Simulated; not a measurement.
Input:

KBr:
```cif
data_BrK
_chemical_formula_sum 'K1 Br1'
_space_group_name_H-M_alt 'P 1'
_space_group_IT_number 1
_cell_length_a 4.63160
_cell_length_b 4.63160
_cell_length_c 4.63160
_cell_angle_alpha 60.000
_cell_angle_beta 60.000
_cell_angle_gamma 60.000
loop_
_space_group_symop_operation_xyz
  'x, y, z'
loop_
_atom_site_label
_atom_site_type_symbol
_atom_site_fract_x
_atom_site_fract_y
_atom_site_fract_z
_atom_site_occupancy
K1 K 0.00000 0.00000 0.00000 1
Br1 Br 0.50000 0.50000 0.50000 1
```

This is the PBEsol-relaxed structure.

Q: All from DFT-PBEsol with PAW potentials, unless another level is named. Give the Born charges (a third of the trace).

A: K +1.12, Br -1.12 e.

Q: Give the electronic dielectric constant ε∞ (DFPT).

A: 2.62.

Space group Fm-3m (rock salt). Symmetry was held in the PBEsol relaxation. Scalar-relativistic: spin–orbit coupling is off unless named, which matters more the heavier the elements.

Potentials: the later of the program's two PAW sets.
